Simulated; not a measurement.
# Is this KRb₂ stable against decomposition?

Theory: DFT PBE, scalar-relativistic, plane waves, PAW. All cells share a 420 eV cutoff and Γ-centred k meshes spaced at most about 0.3 Å⁻¹ (about 0.25 or finer for metals, 2π included). No spin polarisation.

Formation energies are uncorrected and refer to the elements' standard structures at the same level.

All energies are static (0 K, no zero-point motion). The k mesh leaves some 4 meV/atom of noise in the energy of each metallic cell.

The competitors are the elements and 2 reference phases of this chemical system (from databases or known types: K3Rb, KRb3), relaxed at the same level; other known phases may be missing.

The candidate was reached from: WSe2 type (P-6m2).

```yaml
crystal:
  lattice:
    - [4.89583, 0.00000, 0.00000]
    - [-2.44792, 4.23992, 0.00000]
    - [0.00000, 0.00000, 12.51891]
  atoms:
    - { symbol: K, position: [0.00000, 0.00000, 0.00000] }
    - { symbol: Rb, position: [0.33333, 0.66667, 0.31546] }
    - { symbol: Rb, position: [0.33333, 0.66667, 0.68454] }
```

Q: Is it stable, and against what?

A: Not stable. Its formation energy is 0.019 eV/atom. The lowest competing mixture at this composition is this:

| phase | space group | source | share of atoms | ΔE_f (eV/atom) |
| --- | --- | --- | --- | --- |
| K | - | element | 0.3333 | -0.0013 |
| Rb | - | element | 0.6667 | -0.0019 |

The lowest database cells of K (-0.0013) and Rb (-0.0019) lie slightly below the reference, hence the non-zero entries.

The mixture lies at -0.002 eV/atom, and the candidate lies 21 meV/atom above it. The candidate matches no cell in the subsets of the Crystallography Open Database and the Materials Project at hand. Such a margin is small enough for a metastable phase. Whether it is a true minimum wasn't tested by phonons.
